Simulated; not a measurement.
Si in space group P6_3/mmc (No. 194; Si on 4f), PBEsol in a plane-wave PAW code. The conduction-band minimum lies at M, with 3 equivalent valleys. Second derivatives d²E/dk² of the lowest band at one valley (eV·Å²), along Cartesian directions:

```json
[
 {"direction": "[100]", "d²E/dk²": "71.08"},
 {"direction": "[010]", "d²E/dk²": "7.183"},
 {"direction": "[001]", "d²E/dk²": "6.930"},
 {"direction": "[110]", "d²E/dk²": "39.16"},
 {"direction": "[101]", "d²E/dk²": "39.03"},
 {"direction": "[011]", "d²E/dk²": "7.055"}
]
```

**Question.** Find the principal effective masses, the density-of-states mass and the conductivity mass.

**Answer.** Off-diagonal terms follow from H_xy = H[110] − (H_xx + H_yy)/2, and m*/mₑ = 7.620 eV·Å² over each eigenvalue: 0.11, 1.1, 1.1. One valley's DOS mass (m₁m₂m₃)^(1/3) = 0.50, conductivity mass 3/(Σ 1/mᵢ) = 0.27 mₑ.

**Question.** What effective density of states Nc follows at 300 K for parabolic valleys?

**Answer.** Nc = 2.509e19 × 3 × (0.50)^(3/2) ≈ 2.7e19 cm⁻³.

**Question.** With the computed static dielectric constant 13.4 (mean of the diagonal), estimate a hydrogenic donor's binding energy and radius.

**Answer.** E = 13.606 eV × 0.27/13.4² ≈ 20 meV; a = 0.529 Å × ε/m* ≈ 26 Å. Semilocal masses tend to be too small where the gap is.

The first step of the workflow began from a Materials Project structure, measured or hypothetical; the Crystallography Open Database copy checked does not list it. It is not the phase usual at ambient conditions (space group No. 227). Symmetry was held in the PBEsol relaxation; its stability against distortions is not shown here.

Potentials: the earlier of the program's two PAW sets. The files were generated under PBE; for other functionals the program regenerates the frozen cores, and for LDA and PBEsol the local potential too.
